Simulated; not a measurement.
Cs3FeF6:
```cif
data_Cs3F6Fe
_chemical_formula_sum 'Cs3 Fe1 F6'
_space_group_name_H-M_alt 'P 1'
_space_group_IT_number 1
_cell_length_a 6.69746
_cell_length_b 6.69746
_cell_length_c 6.69746
_cell_angle_alpha 60.000
_cell_angle_beta 60.000
_cell_angle_gamma 60.000
loop_
_space_group_symop_operation_xyz
  'x, y, z'
loop_
_atom_site_label
_atom_site_type_symbol
_atom_site_fract_x
_atom_site_fract_y
_atom_site_fract_z
_atom_site_occupancy
Cs1 Cs 0.25000 0.25000 0.25000 1
Cs2 Cs 0.75000 0.75000 0.75000 1
Cs3 Cs 0.50000 0.50000 0.50000 1
Fe1 Fe 0.00000 0.00000 0.00000 1
F1 F 0.79500 0.20500 0.20500 1
F2 F 0.20500 0.79500 0.79500 1
F3 F 0.20500 0.79500 0.20500 1
F4 F 0.79500 0.20500 0.79500 1
F5 F 0.20500 0.20500 0.79500 1
F6 F 0.79500 0.79500 0.20500 1
```
The run started spin-polarised and ended ferromagnetic.

Relaxed with r²SCAN.

Problem. Tabulate the valence density and the electron localisation function along the shortest Cs–F contact (2.79 Å), r²SCAN in a plane-wave PAW code.

Solution. 

| distance from Cs (Å) | density (e/Å³) | ELF |
|---|---|---|
| 0.28 | 0.29 | 0.02 |
| 0.42 | 0.68 | 0.24 |
| 0.56 | 1.01 | 0.61 |
| 0.70 | 1.14 | 0.81 |
| 0.84 | 1.03 | 0.87 |
| 0.98 | 0.77 | 0.88 |
| 1.12 | 0.51 | 0.81 |
| 1.26 | 0.31 | 0.57 |
| 1.40 | 0.20 | 0.19 |
| 1.54 | 0.15 | 0.06 |
| 1.68 | 0.17 | 0.08 |
| 1.82 | 0.28 | 0.28 |
| 1.96 | 0.54 | 0.62 |
| 2.10 | 1.14 | 0.77 |
| 2.24 | 2.56 | 0.81 |
| 2.37 | 5.41 | 0.78 |
| 2.51 | 9.30 | 0.68 |

The density is the valence pseudo-density with augmentation charge, so density and ELF within about 1 Å of a nucleus are not all-electron values.

Space group Fm-3m. The workflow started from a Materials Project entry (that database holds measured and hypothetical structures alike); the Crystallography Open Database copy checked does not list it. Its standing as an ambient phase is unchecked. Symmetry was held in the r²SCAN relaxation; whether a distortion lowers the energy is not shown. Spin order of the final state: ferromagnetic, chosen from 3 collinear starts compared on coarse meshes (ties went to the first, and starts can fall back to one state), not a proven ground state. Other orbital occupations within this spin state were not tried. No Hubbard U is applied. Spin–orbit coupling is left out wherever it is not named.

Potentials: the later of the program's two PAW sets.
